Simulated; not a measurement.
Input file for the program:

Input:
```yaml
crystal:
  lattice:
    - [0.0, 3.533392, 3.533392]
    - [3.533392, 0.0, 3.533392]
    - [3.533392, 3.533392, 0.0]
  atoms:
    - { symbol: Sn, position: [0.0, 0.0, 0.0] }
    - { symbol: Mg, position: [0.25, 0.25, 0.25] }
    - { symbol: Mg, position: [0.75, 0.75, 0.75] }
kpoints:
  mp_grid: { grid: [8, 8, 8] }
basis: { xc_grid: 2 }
hamiltonian:
  xc: pbesol
  pseudopotentials: { kind: paw }
scf:
  occupations: { method: gaussian, width: 0.1 }
relax:
  f_tol: 0.02
  max_steps: 150
  cell: {}
output: { eigenvalues: true }
```

Output (shortened):

```
Pseudopotential: Sn, paw, valence charge 14
Pseudopotential: Mg, paw, valence charge 10
Functional definition: PBEsol
Crystal: 3 atoms, lattice volume = 88.228 Å³
Basis set: ecut = 420 eV, 1759 PW (Γ), exchange–correlation on 72×72×72 points (8 copies of the dense FFT grid, shifted against one another)
Bands: 21, of which v1, the nominal top of the filled ones, is band 17 counted from 1 (16 counted from 0)
Symmetry: 48 space group operations
Space group: Fm-3m (ITA 225), of the structure as read, at distance tolerance 4.5e-5 Å
k-points: 29 of 512
SCF iter   1: F=—  HF=-9774.319180 eV  |F-HF|=—  |Δ(HF+E_count)|=         —  Δρ=3.07e-3  dr2=9.12e-3  ethr=1.77e-3  ⟨swp⟩=6.0  Hψ=3010  notcnv=0
preconditioner: auto → none
SCF iter   2: F=—  HF=-9774.316026 eV  |F-HF|=—  |Δ(HF+E_count)|=   3.15e-3  Δρ=1.11e-3  dr2=6.34e-4  ethr=2.68e-5  ⟨swp⟩=2.1  Hψ=1072  notcnv=0
SCF iter   3: F=—  HF=-9774.316016 eV  |F-HF|=—  |Δ(HF+E_count)|=   1.01e-5  Δρ=4.67e-4  dr2=1.33e-4  ethr=1.86e-6  ⟨swp⟩=2.8  Hψ=1124  notcnv=0
SCF iter   4: F=—  HF=-9774.316022 eV  |F-HF|=—  |Δ(HF+E_count)|=   6.02e-6  Δρ=4.86e-5  dr2=1.65e-6  ethr=3.91e-7  ⟨swp⟩=2.0  Hψ=725  notcnv=0
SCF iter   5: F=—  HF=-9774.316025 eV  |F-HF|=—  |Δ(HF+E_count)|=   3.15e-6  Δρ=4.90e-6  dr2=1.66e-8  ethr=4.84e-9  ⟨swp⟩=2.9  Hψ=1081  notcnv=0
SCF iter   6: F=-9774.316025 eV  HF=-9774.316025 eV  |F-HF|=4.69e-10  |Δ(HF+E_count)|=   5.98e-9  Δρ=1.16e-6  dr2=6.22e-10  ethr=4.88e-11  ⟨swp⟩=3.6  Hψ=2607  notcnv=0
SCF 1 converged in 6 iterations: F = -9774.316025 eV  dr2 = 6.22e-10
relax step   1: F+E_penalty+E_count = -9774.31602537 eV  Δ(F+E_penalty+E_count) = +0.000e0 eV  max|allowed force component| = 1.388e-17 eV/Å  Δτ_max = 0.0000 Å  P = -4.508 GPa  Ω = 88.228 Å³  (6 SCF iters, dr2 threshold 1.00e-7 eV, accepted)
Crystal: 3 atoms, lattice volume = 77.800 Å³
Basis set: ecut = 420 eV, 1471 PW (Γ), exchange–correlation on 72×72×72 points (8 copies of the dense FFT grid, shifted against one another)
iter 1 solved again at ethr=2.45e-5 eV; its pass at ethr=3.10e-3 eV (dr2=8.35e-3 eV) is discarded
SCF iter   1: F=—  HF=-9774.499439 eV  |F-HF|=—  |Δ(HF+E_count)|=         —  Δρ=3.04e-3  dr2=8.68e-3  ethr=2.45e-5  ⟨swp⟩=2.0  Hψ=3705  notcnv=0
preconditioner: auto → none
SCF iter   2: F=—  HF=-9774.497654 eV  |F-HF|=—  |Δ(HF+E_count)|=   1.78e-3  Δρ=1.50e-3  dr2=1.78e-3  ethr=2.45e-5  ⟨swp⟩=2.8  Hψ=973  notcnv=0
SCF iter   3: F=—  HF=-9774.497645 eV  |F-HF|=—  |Δ(HF+E_count)|=   9.42e-6  Δρ=3.39e-4  dr2=1.47e-4  ethr=5.23e-6  ⟨swp⟩=2.0  Hψ=713  notcnv=0
SCF iter   4: F=—  HF=-9774.497595 eV  |F-HF|=—  |Δ(HF+E_count)|=   5.04e-5  Δρ=8.52e-5  dr2=3.09e-6  ethr=4.32e-7  ⟨swp⟩=2.1  Hψ=887  notcnv=0
SCF iter   5: F=-9774.497595 eV  HF=-9774.497595 eV  |F-HF|=1.94e-8  |Δ(HF+E_count)|=   6.33e-7  Δρ=9.28e-6  dr2=5.07e-8  ethr=8.82e-10  ⟨swp⟩=6.9  Hψ=2813  notcnv=0
SCF 2 converged in 5 iterations: F = -9774.497595 eV  dr2 = 5.07e-8
relax step   2: F+E_penalty+E_count = -9774.49759521 eV  Δ(F+E_penalty+E_count) = -1.816e-1 eV  max|allowed force component| = 6.476e-17 eV/Å  Δτ_max = 0.0000 Å  P = -0.583 GPa  Ω = 77.800 Å³  energy of the carried Pulay correction = +5.161e-4 eV  (5 SCF …
Crystal: 3 atoms, lattice volume = 76.460 Å³
Basis set: ecut = 420 eV, 1459 PW (Γ), exchange–correlation on 72×72×72 points (8 copies of the dense FFT grid, shifted against one another)
iter 1 solved again at ethr=5.50e-7 eV; its pass at ethr=3.10e-3 eV (dr2=1.87e-4 eV) is discarded
SCF iter   1: F=—  HF=-9774.499517 eV  |F-HF|=—  |Δ(HF+E_count)|=         —  Δρ=4.48e-4  dr2=1.89e-4  ethr=5.50e-7  ⟨swp⟩=2.1  Hψ=3630  notcnv=0
preconditioner: auto → none
SCF iter   2: F=—  HF=-9774.499482 eV  |F-HF|=—  |Δ(HF+E_count)|=   3.45e-5  Δρ=2.19e-4  dr2=3.85e-5  ethr=5.50e-7  ⟨swp⟩=2.2  Hψ=835  notcnv=0
SCF iter   3: F=—  HF=-9774.499483 eV  |F-HF|=—  |Δ(HF+E_count)|=   4.06e-7  Δρ=5.43e-5  dr2=3.24e-6  ethr=1.13e-7  ⟨swp⟩=2.1  Hψ=733  notcnv=0
SCF iter   4: F=-9774.499482 eV  HF=-9774.499482 eV  |F-HF|=1.71e-9  |Δ(HF+E_count)|=   1.03e-6  Δρ=1.11e-5  dr2=5.52e-8  ethr=8.82e-10  ⟨swp⟩=4.9  Hψ=3003  notcnv=0
SCF 3 converged in 4 iterations: F = -9774.499482 eV  dr2 = 5.52e-8
relax step   3: F+E_penalty+E_count = -9774.49948183 eV  Δ(F+E_penalty+E_count) = -1.887e-3 eV  max|allowed force component| = 5.860e-17 eV/Å  Δτ_max = 0.0000 Å  P = +0.160 GPa  Ω = 76.460 Å³  energy of the carried Pulay correction = +5.872e-4 eV  (4 SCF …
Crystal: 3 atoms, lattice volume = 76.745 Å³
iter 1 solved again at ethr=2.66e-8 eV; its pass at ethr=3.10e-3 eV (dr2=9.05e-6 eV) is discarded
SCF iter   1: F=—  HF=-9774.499605 eV  |F-HF|=—  |Δ(HF+E_count)|=         —  Δρ=9.30e-5  dr2=8.66e-6  ethr=2.66e-8  ⟨swp⟩=3.0  Hψ=3564  notcnv=0
preconditioner: auto → none
SCF iter   2: F=—  HF=-9774.499605 eV  |F-HF|=—  |Δ(HF+E_count)|=   2.88e-7  Δρ=4.31e-5  dr2=1.66e-6  ethr=2.55e-8  ⟨swp⟩=2.0  Hψ=846  notcnv=0
SCF iter   3: F=—  HF=-9774.499605 eV  |F-HF|=—  |Δ(HF+E_count)|=   1.05e-7  Δρ=1.22e-5  dr2=1.60e-7  ethr=4.89e-9  ⟨swp⟩=2.0  Hψ=707  notcnv=0
SCF iter   4: F=-9774.499605 eV  HF=-9774.499605 eV  |F-HF|=2.07e-10  |Δ(HF+E_count)|=   5.15e-8  Δρ=2.45e-6  dr2=2.24e-9  ethr=1.88e-10  ⟨swp⟩=6.0  Hψ=2627  notcnv=0
SCF 4 converged in 4 iterations: F = -9774.499605 eV  dr2 = 2.24e-9
relax step   4: F+E_penalty+E_count = -9774.49960502 eV  Δ(F+E_penalty+E_count) = -1.232e-4 eV  max|allowed force component| = 3.932e-17 eV/Å  Δτ_max = 0.0000 Å  P = -0.004 GPa  Ω = 76.745 Å³  energy of the carried Pulay correction = +5.720e-4 eV  (4 SCF …
Crystal: 3 atoms, lattice volume = 76.745 Å³
Basis set: ecut = 420 eV, 1459 PW (Γ), exchange–correlation on 64×64×64 points (8 copies of the dense FFT grid, shifted against one another)
iter 1 solved again at ethr=7.76e-8 eV; its pass at ethr=3.10e-3 eV (dr2=2.64e-5 eV) is discarded
SCF iter   1: F=—  HF=-9774.499054 eV  |F-HF|=—  |Δ(HF+E_count)|=         —  Δρ=7.11e-5  dr2=5.82e-7  ethr=7.76e-8  ⟨swp⟩=3.2  Hψ=4634  notcnv=0
preconditioner: auto → none
SCF iter   2: F=—  HF=-9774.499061 eV  |F-HF|=—  |Δ(HF+E_count)|=   6.91e-6  Δρ=3.25e-5  dr2=1.29e-7  ethr=1.71e-9  ⟨swp⟩=2.0  Hψ=870  notcnv=0
SCF iter   3: F=—  HF=-9774.499062 eV  |F-HF|=—  |Δ(HF+E_count)|=   2.28e-7  Δρ=8.08e-6  dr2=1.56e-8  ethr=3.80e-10  ⟨swp⟩=3.0  Hψ=1040  notcnv=0
SCF iter   4: F=—  HF=-9774.499062 eV  |F-HF|=—  |Δ(HF+E_count)|=   1.20e-8  Δρ=1.68e-6  dr2=8.48e-10  ethr=4.59e-11  ⟨swp⟩=2.0  Hψ=871  notcnv=0
SCF iter   5: F=-9774.499062 eV  HF=-9774.499062 eV  |F-HF|=9.09e-12  |Δ(HF+E_count)|=  6.35e-10  Δρ=2.67e-7  dr2=2.70e-11  ethr=1.00e-12  ⟨swp⟩=5.0  Hψ=2980  notcnv=0
SCF 5 converged in 5 iterations: F = -9774.499062 eV  dr2 = 2.70e-11
relax step   5: F+E_penalty+E_count = -9774.49906159 eV  Δ(F+E_penalty+E_count) = +5.434e-4 eV  max|allowed force component| = 4.857e-17 eV/Å  Δτ_max = 0.0000 Å  P = -0.005 GPa  Ω = 76.745 Å³  stress off target by 5.24e-3 GPa  SCF on the basis re-selected at …
basis re-selected at this cell: Δ(F+E_penalty+E_count) = +5.434e-4 eV, ΔP = -0.002 GPa vs the last step
the relaxation is at rest under the 48 symmetry operations that the run kept from its start: a minimum is not shown …
SCF converged after 5 iterations
Stability not checked: this state was not tested for a lower state beside it, because too few of the mixer's solves of this state at the end of the SCF gave a …
Free energy (F): -9774.499062 eV
Harris-Foulkes:  -9774.499062 eV  (|F-HF|=9.09e-12)
Internal energy: -9774.497750 eV  (E = F + TS)
E sigma→0 (E₀):  -9774.498406 eV
Entropy (-TS):   -0.001311 eV (-0.437 meV/atom)
Fermi energy:    6.964375 eV
--- Per-component energies (eV) ---
  E_band       = -823.517726
  E_kinetic    = 339.767522
  E_local      = -4380.340912  (includes V_loc(G=0)·N_el)
  E_nonlocal   = 162.177023
  E_hartree    = 1819.095813
  E_xc         = -436.070045
  E_vxc        = -170.894233  (∫ρ·V_xc dr)
  E_paw        = -4629.821391  (= ΣΔE_a)
  E_vpaw       = -412.418775  (= ΣTr[D̂ρ^β])
  E_aug_tail   = -0.000009  (compensation charges beyond the density's cutoff)
  E_ewald      = -2649.708315
  E_core_change = 0.402564  (= ΣΔE_core)
  E_smearing   = -0.001311  (= −TS)
  E_closure    = 0.000000  (closes the sum)
  Σ components = -9774.499062   (vs F -9774.499062, Δ=0.00e0)
  [band-id]    e_kinetic+e_local+e_nonlocal+2·e_hartree+e_vxc+e_vpaw+e_augmentation_tail = -823.517759   (vs E_band -823.517726, Δ=-3.26e-5)
--- Forces (eV/Å), atoms counted from 1 ---
  atom   1  Sn     0.00000000     0.00000000     0.00000000
  atom   2  Mg     0.00000000     0.00000000     0.00000000
  atom   3  Mg     0.00000000     0.00000000     0.00000000
  max |Σ_I F_I| component: 8.33e-17 eV/Å
--- Stress (GPa, compression-positive) ---
       -0.005243       0.000000       0.000000
        0.000000      -0.005243       0.000000
        0.000000       0.000000      -0.005243
  P = ⅓ Tr σ = -0.0052 GPa (-0.052 kbar)
--- Band table (eV; the first three rows and the last of 29) ---
  k-point 0: bands = ["-69.1530", "-69.1517", "-36.0971", "-36.0971", "-36.0971", "-36.0897", "-36.0897", "-36.0897", "-13.9041", "-13.9041", "-13.9041", "-13.8646", "-13.8646", "-2.1442", "7.0053", "7.0053", "7.0053", "8.3973", "9.1774", "9.1774", "9.1774"]
  k-point 1: bands = ["-69.1529", "-69.1518", "-36.0968", "-36.0968", "-36.0968", "-36.0900", "-36.0900", "-36.0900", "-13.9040", "-13.9036", "-13.9036", "-13.8646", "-13.8646", "-2.0168", "5.7146", "6.8160", "6.8160", "8.5333", "9.4686", "9.4686", "9.9204"]
  k-point 2: bands = ["-69.1528", "-69.1519", "-36.0961", "-36.0960", "-36.0960", "-36.0909", "-36.0908", "-36.0908", "-13.9040", "-13.9024", "-13.9024", "-13.8644", "-13.8644", "-1.6552", "4.0563", "6.4910", "6.4910", "8.0898", "9.6575", "9.6575", "11.4718"]
  k-point 28: bands = ["-69.1523", "-69.1523", "-36.0984", "-36.0983", "-36.0935", "-36.0935", "-36.0887", "-36.0886", "-13.9027", "-13.9027", "-13.8973", "-13.8655", "-13.8627", "-0.3284", "3.2146", "3.2146", "4.2808", "9.6132", "10.0096", "10.0096", "10.2747"]
--- Relaxed structure (4 steps of the walk, 4 accepted, 1 SCFs on fresh bases) ---
  F+E_penalty+E_count = -9774.49906159 eV   max|allowed force component| = 4.857e-17 eV/Å   (the final SCF, on the basis selected at the relaxed cell)
  cell:  # Å, volume = 76.7451 Å³
    - [0.0, 3.3729259476128957, 3.3729259476128957]
    - [3.3729259476128957, 0.0, 3.3729259476128957]
    - [3.3729259476128957, 3.3729259476128957, 0.0]
  atoms:
    - { symbol: Sn, position: [0.0, 0.0, 0.0] }
    - { symbol: Mg, position: [0.25, 0.25, 0.25] }
    - { symbol: Mg, position: [0.75, 0.75, 0.75] }
```

Cost: roughly 20 core-seconds on shared cores.

The PBEsol relaxation kept the symmetry of its start. Scalar-relativistic: spin–orbit coupling is off unless named, which matters more the heavier the elements.

Potentials: the later of the program's two PAW sets.

The program is a plane-wave DFT code.
